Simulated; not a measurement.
Computed properties of Sb2Os

Sb₂Os:
```
CELL_PARAMETERS angstrom
      6.01446     0.00000     0.00000
      0.00000     6.76391     0.00000
      0.00000     0.00000     3.25413
ATOMIC_POSITIONS crystal
  Os 0.00000 0.00000 0.00000
  Os 0.50000 0.50000 0.50000
  Sb 0.18161 0.35792 0.00000
  Sb 0.81839 0.64208 0.00000
  Sb 0.68161 0.14208 0.50000
  Sb 0.31839 0.85792 0.50000
```

Space group Pnnm (No. 58); conventional cell a = 6.0145 Å, b = 6.7639 Å, c = 3.2541 Å, α = β = γ = 90.00°.

Method: PBE in a plane-wave PAW code. The cell and atoms are relaxed at this level. Other levels are named where they apply.

**Cell and energy**

```yaml
volume_per_atom: 22.06 Å³
density: 10.88 g/cm³
Formation energy from the elements (no fitted shifts): 0.010 eV/atom
```

**Electronic structure**

```yaml
band_gap: 0.35 eV (indirect)
valence_band_maximum: at R (k = 0.500, 0.500, 0.500 in fractions of the reciprocal vectors)
conduction_band_minimum: on the Γ–Z line, 51 % of the way from Γ (k = 0.000, 0.000, 0.255 in fractions of the reciprocal vectors) (2 equivalent valleys)
smallest_direct_gap_on_the_standard_path: 0.89 eV
electron_effective_mass: 0.46, 0.65, 2.4 mₑ (principal values)
```

**Mechanics**

```yaml
Bulk modulus (Birch–Murnaghan fit): 125 GPa
Pressure derivative B′: 5.0
```

The measured cell (COD 4340967, doi:10.1021/ic501733z; 298 K, pressure taken as ambient) has 21.24 Å³ per atom; the computed volume differs by 3.9 %, which includes thermal expansion and zero-point motion.

The workflow started from an entry of the Crystallography Open Database (COD, 298 K). Its standing as an ambient phase is unchecked. The cell was relaxed with PBE under the symmetry of its start; its stability against distortions is not shown here. The run is not spin-polarised. The references are the lowest solids computed at this level, not always the standard phases. Scalar-relativistic: spin–orbit coupling is off unless named, which matters more the heavier the elements.

Potentials: the later of the program's two PAW sets.
